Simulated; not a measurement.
RbBr:
```xyz
2
Lattice="0.0000 3.4219 3.4219 3.4219 0.0000 3.4219 3.4219 3.4219 0.0000" Properties=species:S:1:pos:R:3 pbc="T T T"
Rb     0.0000     0.0000     0.0000
Br     3.4219     3.4219     3.4219
```

Relaxed with PBEsol.

Decompose the optical modes at the zone centre into irreducible representations, and say which are infrared and Raman allowed.

Point group m-3m: Γ_opt = T1u. Infrared: T1u. Raman: none.

Assign frequencies (DFPT, PBEsol in a plane-wave PAW code; without the LO–TO term).

T1u 85 cm⁻¹.

Space group Fm-3m (rock salt). Symmetry was held in the PBEsol relaxation; of distortions, only those at the zone centre were tested.

Potentials: the later of the program's two PAW sets.
